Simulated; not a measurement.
SiSe₂:
```cif
data_Se8Si4
_chemical_formula_sum 'Se8 Si4'
_space_group_name_H-M_alt 'Ibam'
_space_group_IT_number 72
_space_group_name_Hall '-I 2 2c'
_cell_length_a 6.62178
_cell_length_b 11.25430
_cell_length_c 5.93301
_cell_angle_alpha 90.000
_cell_angle_beta 90.000
_cell_angle_gamma 90.000
loop_
_space_group_symop_operation_xyz
  'x, y, z'
  '-x, -y, -z'
  '-x, -y, z'
  'x, y, -z'
  'x, -y, -z+1/2'
  '-x, y, z+1/2'
  '-x, y, -z+1/2'
  'x, -y, z+1/2'
  'x+1/2, y+1/2, z+1/2'
  '-x+1/2, -y+1/2, -z+1/2'
  '-x+1/2, -y+1/2, z+1/2'
  'x+1/2, y+1/2, -z+1/2'
  'x+1/2, -y+1/2, -z'
  '-x+1/2, y+1/2, z'
  '-x+1/2, y+1/2, -z'
  'x+1/2, -y+1/2, z'
loop_
_atom_site_label
_atom_site_type_symbol
_atom_site_symmetry_multiplicity
_atom_site_Wyckoff_symbol
_atom_site_fract_x
_atom_site_fract_y
_atom_site_fract_z
_atom_site_occupancy
Se1 Se 8 j 0.18903 0.10995 0.00000 1
Si1 Si 4 a 0.00000 0.00000 0.25000 1
```
(The calculation used a cell of 6 atoms; values per cell refer to that cell.)

Relaxed at zero pressure with plane-wave PAW PBE.

Q: The volume is raised by 6 % and shape and atoms relax at that volume. What pressure results, and how do the axes share the change?

A: 0.0 GPa; a 3.0 %, b 2.9 %, c 0.1 %; the energy rises by 0 meV/atom.

Q: Give the new structure.

A: 
Space group Ibam (No. 72); a = 6.817 Å, b = 11.579 Å, c = 5.937 Å, α = 90.00°, β = 90.00°, γ = 90.00°

| atom | site | symmetry | x | y | z |
|---|---|---|---|---|---|
| Se | 8j | ..m | 0.1833 | 0.1069 | 0.0000 |
| Si | 4a | 222 | 0.0000 | 0.0000 | 0.2500 |

The phase is kept; no other phase was compared at this pressure.

Symmetry was held in the PBE relaxation. The volume lies over 15 % above that of the usual cell of this phase: another minimum, or an error of the functional. A crystal of weakly bound chains computed without a dispersion correction: the cell and the soft elastic constants depend strongly on that.

Potentials: the later of the program's two PAW sets.
